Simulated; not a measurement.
Electronic bands of the AcTe (1 0 0) slab, simulated with the program.

Miller indices refer to the conventional cell of F-43m (No. 216), a = 7.479 Å, b = 7.479 Å, c = 7.479 Å, α = 90.00°, β = 90.00°, γ = 90.00°.

The slab has 6 planes, was cut to end in Ac at the top (+c) and Te at the bottom, and its atoms stand where a relaxation without spin-orbit coupling left them. Listed are levels within 1.2 eV of the Fermi level, the 22 nearest at most. Weights are Löwdin projections on the datasets' atomic orbitals, as shares of the full norm: they are low for levels that spill into the vacuum or into shells that a dataset lacks. Two planes next to each face count as outer, 4 of 6 in all, so a level spread evenly over the slab has a weight near 0.67.

```
CELL_PARAMETERS angstrom
5.28859 0.00000 0.00000
0.00000 5.28859 0.00000
0.00000 0.00000 24.34899
ATOMIC_POSITIONS crystal
Te 0.50000 0.00000 0.31323
Ac 0.50000 0.50000 0.37954
Te 0.00000 0.50000 0.46256
Ac 0.00000 0.00000 0.53977
Te 0.50000 0.00000 0.61593
Ac 0.50000 0.50000 0.68898
```

All numbers below come from DFT PBE, scalar-relativistic, plane waves, PAW.

Cutoff 600 eV; k points 7×7×1 on the computed 6-atom cell (Γ-centred); Gaussian smearing, width 0.10 eV; no spin polarisation. A dipole correction removes the field between periodic images along c.

Run with
```bash
dft run input.yaml --threads 2 --pin off --max-ram 5632MiB --backend cpu --events-out ev --progress --plain --runs-dir out
```

15 min on 2 threads of Arm Neoverse N1 (shared host), peak memory 3.9 GiB

Levels at X (0.500, 0.000), in eV from the Fermi level, with weights (averaged over levels within 1.5 meV, which needn't be degenerate by symmetry):
```json
{"level": "0.080", "outer two planes of both faces": "0.96", "f orbitals": "0.05"}
{"level": "0.269", "outer two planes of both faces": "0.79", "f orbitals": "0.03"}
{"level": "0.639", "outer two planes of both faces": "0.82", "f orbitals": "0.04"}
{"level": "0.672", "outer two planes of both faces": "0.05", "f orbitals": "0.15"}
{"level": "0.810", "outer two planes of both faces": "0.40", "f orbitals": "0.13"}
{"level": "0.871", "outer two planes of both faces": "0.20", "f orbitals": "0.04"}
```

Levels at Γ (0.000, 0.000), in eV from the Fermi level, with weights (averaged over levels within 1.5 meV, which needn't be degenerate by symmetry):
| level | outer two planes of both faces | f orbitals |
| --- | --- | --- |
| -0.871 | 0.97 | 0.06 |
| -0.135 | 0.49 | 0.07 |
| 0.124 | 0.59 | 0.03 |
| 0.418 | 0.40 | 0.13 |
| 0.703 | 0.64 | 0.02 |
| 1.108 | 0.37 | 0.02 |

Levels at M (0.500, 0.500), in eV from the Fermi level, with weights (averaged over levels within 1.5 meV, which needn't be degenerate by symmetry):
```tsv
level	outer two planes of both faces	f orbitals
-0.926	0.97	0.07
-0.396	0.49	0.02
-0.161	0.41	0.04
0.295	0.75	0.05
0.530	0.87	0.04
0.541	0.46	0.05
1.038	0.51	0.08
1.087	0.91	0.01
```

Bands cross the Fermi level. With 6 planes the outer ones are most of the slab, so weights don't single out surface states. The work function of the top face is 2.83 eV. Spin-orbit coupling is left out, which matters for the bands of heavy elements. Empty f levels come out too low without a Hubbard U and can form the conduction band's edge or flat bands above it. The zincblende structure is a prototype's; whether AcTe takes it wasn't checked.
